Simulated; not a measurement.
TaSi2 in space group P6_422 (No. 181; Ta on 3c, Si on 6i) is relaxed with r²SCAN in a plane-wave PAW code. What lattice parameters of the conventional cell result?

a = 4.781 Å, c = 6.555 Å.

Give the free coordinates with the occupied sites.

In one choice of origin and axes:

```csv
atom,site,symmetry,x,y,z
Ta,3c,222,0.5000,0.0000,0.0000
Si,6i,..2,0.1582,0.3164,0.0000
```

Is it a metal or does it have a gap at this level?

No gap at this level.

The workflow started from a Materials Project entry (that database holds measured and hypothetical structures alike); the Crystallography Open Database files this formula in space group No. 181, but the cells were not matched. Its standing as an ambient phase is unchecked. Symmetry was held in the r²SCAN relaxation; its stability against distortions is not shown here. No spin polarisation was allowed. Scalar-relativistic: spin–orbit coupling is off unless named, which matters more the heavier the elements.

Potentials: the earlier of the program's two PAW sets.
